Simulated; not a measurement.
A distorted cell of Ba2ZnN2 (space group I4/mmm):

```
CELL_PARAMETERS angstrom
     -1.97848     1.97848     6.60746
      1.97848    -1.97848     6.60746
      1.97848     1.97848    -6.60746
ATOMIC_POSITIONS crystal
  Ba 0.65560 0.65560 0.00000
  Ba 0.34440 0.34440 0.00000
  Zn 0.00000 0.00000 0.00000
  N  0.85913 0.85913 0.00000
  N  0.14087 0.14087 0.00000
```

Level of theory: r2SCAN (plane waves to 500 eV, PAW, scalar-relativistic). k mesh 11×11×11 (Γ-centred), Fermi-Dirac smearing 0.05 eV. Energies are smeared free energies. Compression counts positive. As the atoms are clamped, bonds stretch with the cell, which overstates energies and stresses. Ba2ZnN2 was relaxed with its symmetry unable to fall.

Q: What is the stress tensor (GPa)?

A: 
```
    7.9      0.0      0.0
    0.0      7.9      0.0
    0.0      0.0     -1.9
```
The pressure, a third of the trace, is 4.7 GPa.

Q: It is the relaxed cell deformed to V/V₀ = 0.920, (c/a)/(c/a)₀ = 1.080, c along z, fractional positions held. What is its energy relative to the relaxed cell?

A: 54.6 meV/atom.

(Under strain, the slope of the energy per volume gives the stress and its curvature an elastic modulus.)
